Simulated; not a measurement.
One crystal and one scan (energy over volume and axial ratio) at two levels, PBE (plane waves to 420 eV, PAW, scalar-relativistic) and PBEsol (plane waves to 420 eV, PAW, scalar-relativistic), each from its own relaxed cell and on its own mesh.

The crystal is AlB$_{2}$ (space group P6/mmm); volume and axial ratio are varied about the relaxed values (subscript 0).

The energy includes the smearing's −TS. AlB2 was relaxed with its symmetry unable to fall. With partly filled bands, the response to shear is sensitive to the k mesh, so small differences along c/a are uncertain. Both scans cover V/V₀ from 0.920 to 1.080 and (c/a)/(c/a)₀ from 0.920 to 1.080.

| quantity | run 1 | run 2 |
|---|---|---|
| Lattice constant a (Å) | 2.998 | 3.008 |
| Lattice constant c (Å) | 3.264 | 3.290 |
| Relaxed volume (Å³/atom) | 8.47 | 8.59 |
| Modulus against c/a change at fixed volume, (3/4V)·∂²E/∂(ln c/a)² (fit, atoms clamped) (GPa) | 243 | 232 |

Which run is which level?

Run 2 is PBE, run 1 is PBEsol. PBE gives the higher value for: lattice constant a; lattice constant c; relaxed volume. PBE gives the lower value for: modulus against c/a change at fixed volume. Neither level is exact: the differences show how much the result hangs on the functional.

(Under strain, the slope of the energy per volume gives the stress and its curvature an elastic modulus.)
